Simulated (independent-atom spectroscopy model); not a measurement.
# X-ray reflectivity of ZnO / Si

Simulated: specular X-ray reflectivity by Parratt recursion with Névot-Croce roughness and Henke factors; no beam divergence or background; θ is the grazing angle of incidence, not 2θ. Photon energy 8047.8 eV; layers from the top.

```
layer  density (g/cm³)  thickness (nm)  roughness of its top (nm)
  ZnO             5.36            7.38                       0.95
   Si             2.33       substrate                       0.36
```

(θ (°), log₁₀ R): (0.100, -0.01), (0.150, -0.01), (0.200, -0.02), (0.250, -0.20), (0.300, -0.41), (0.350, -0.65), (0.400, -0.92), (0.450, -1.23), (0.500, -1.59), (0.550, -2.03), (0.600, -2.59), (0.650, -3.42), (0.700, -3.75), (0.750, -3.25), (0.800, -3.04), (0.850, -2.98), (0.900, -3.02), (0.950, -3.12), (1.000, -3.29), (1.050, -3.53), (1.100, -3.85), (1.150, -4.29), (1.200, -4.86), (1.250, -5.06), (1.300, -4.74), (1.350, -4.52), (1.400, -4.42), (1.450, -4.41), (1.500, -4.46), (1.550, -4.56), (1.600, -4.69), (1.650, -4.86), (1.700, -5.04), (1.750, -5.19), (1.800, -5.30), (1.850, -5.34), (1.900, -5.36), (1.950, -5.37), (2.000, -5.39), (2.050, -5.44), (2.100, -5.50), (2.150, -5.58), (2.200, -5.66), (2.250, -5.74), (2.300, -5.82), (2.350, -5.90), (2.400, -5.96), (2.450, -6.02), (2.500, -6.08), (2.550, -6.14), (2.600, -6.19), (2.650, -6.25), (2.700, -6.32), (2.750, -6.38), (2.800, -6.45), (2.850, -6.51), (2.900, -6.58), (2.950, -6.64), (3.000, -6.70), (3.050, -6.77)

The reflectivity stays below one half from 0.3° on. Away from its ends the grid shows 2 minima deeper than 0.02 in log₁₀ R, and log₁₀ R is -6.8 at 3.05°.
